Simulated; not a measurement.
YbSn: computed property card

YbSn:
```
CELL_PARAMETERS angstrom
      3.44942     0.00000     0.00000
      0.00000     3.44942     0.00000
      0.00000     0.00000     4.43460
ATOMIC_POSITIONS crystal
  Sn 0.00000 0.00000 0.00000
  Yb 0.50000 0.50000 0.50000
```

Space group P4/mmm (No. 123), L1₀ or tetragonal B2; conventional cell a = 3.4494 Å, b = 3.4494 Å, c = 4.4346 Å, α = 90.00°, β = 90.00°, γ = 90.00°.

Method: DFT-r²SCAN with PAW potentials. Structure relaxed to zero pressure with the same functional. Other levels are named where they apply.

**Cell and energy**

* **Volume per atom**: 26.38 Å³
* **Density**: 9.18 g/cm³
* **Formation energy from the elements (no fitted shifts)**: -0.72 eV/atom

**Electronic structure**

- Electronic character: metallic (no gap)
- Density of states at the Fermi level: 0.63 states/eV per atom (mean over ±0.08 eV)
- Gap with spin–orbit coupling: none (metallic)

**Magnetism**

- Magnetic order = non-magnetic (starting moments vanished)

**Mechanics**

* **Bulk modulus (Birch–Murnaghan fit)**: 50.3 GPa
* **Pressure derivative B′**: 4.3

**Charges**

* **Bader charges**: Sn -1.23, Yb +1.23 e

The workflow started from an entry of the Crystallography Open Database (COD). Whether it is the stable phase at ambient conditions was not checked. Symmetry was held in the r²SCAN relaxation; whether a distortion lowers the energy is not shown. The workflow began spin-polarised and lost its moments. The cell computed holds one Yb atom, so antiferromagnetic order was not tried; none is expected for divalent Yb, whose 4f shell is full. The 4f shell is in the valence. No Hubbard U is applied. Axis ratios of metals converge slowly with the k-mesh, so a and c are less sure than the volume. The references are the lowest solids computed at this level, not always the standard phases. Scalar-relativistic: spin–orbit coupling is off unless named, which matters more the heavier the elements.

Potentials: the later of the program's two PAW sets.
